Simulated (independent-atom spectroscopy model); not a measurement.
SnGe₄Te₄Se: ion backscattering

Material: SnGe₄Te₄Se, density 5.915 g/cm³ (from a DFT-relaxed cell). Calculated for a thin film: kinematic factor at the mean atomic weight, Rutherford cross section in the laboratory frame with L'Ecuyer screening, area = atoms × cross section. Energy loss, isotope splitting and nuclear resonances are left out, resolution is ideal, and atoms about as light as the ion give no peak.

Conditions: 3 MeV ⁷Li ions, scattering angle 165°.

```
energy (keV)  assignment  relative intensity  kinematic factor  cross section (b/sr)
        2049          Ge                37.6            0.6832                  1.34
        2114          Se                10.6            0.7045                  1.52
        2377          Sn                23.1            0.7924                  3.30
        2416          Te               100.0            0.8054                  3.57
```

Task: How do the shares of the listed intensity compare with the atomic fractions?

Result: Te: 58.4 % of the intensity, 40.0 % of the atoms; Ge: 21.9 % of the intensity, 40.0 % of the atoms; Sn: 13.5 % of the intensity, 10.0 % of the atoms; Se: 6.2 % of the intensity, 10.0 % of the atoms. The Rutherford cross section grows roughly as Z².
